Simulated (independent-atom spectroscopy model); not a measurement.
Calculated: specular X-ray reflectivity by Parratt recursion with Névot-Croce roughness and Henke factors; no beam divergence or background; θ is the grazing angle of incidence, not 2θ. Photon energy 10000 eV (λ = 1.2398 Å).

Q: A film of Si lies on GaAs (density 5.32 g/cm³, roughness 0.88 nm). What thickness, density and surface roughness give this curve?

```tsv
θ (°)	log₁₀ R
0.1	-0.01
0.15	-0.02
0.2	-0.04
0.25	-0.80
0.3	-1.54
0.35	-1.67
0.4	-1.96
0.45	-2.44
0.5	-3.28
0.55	-4.57
0.6	-3.39
0.65	-3.17
0.7	-3.22
0.75	-3.46
0.8	-3.89
0.85	-4.53
0.9	-4.52
0.95	-4.21
1	-4.11
1.05	-4.19
1.1	-4.40
1.15	-4.70
1.2	-4.91
1.25	-4.90
1.3	-4.83
1.35	-4.83
1.4	-4.91
1.45	-5.06
1.5	-5.20
1.55	-5.29
1.6	-5.32
1.65	-5.34
1.7	-5.38
1.75	-5.46
1.8	-5.55
1.85	-5.62
1.9	-5.69
1.95	-5.74
2	-5.78
2.05	-5.84
2.1	-5.90
2.15	-5.97
2.2	-6.03
2.25	-6.08
2.3	-6.13
2.35	-6.19
2.4	-6.24
2.45	-6.30
2.5	-6.35
2.55	-6.41
```

A: The curve was made with thickness 10.4 nm, density 2.11 g/cm³ and roughness 0.24 nm. In a fit the fringe spacing fixes the thickness, the fringe contrast the density (the film is lighter than the substrate, whose critical angle can dominate), and the decay at high angle the roughness. Three successive clear minima on this grid, from 0.55° to 1.2°, give λ/(2Δsin θ) ≈ 11 nm without a refraction correction.
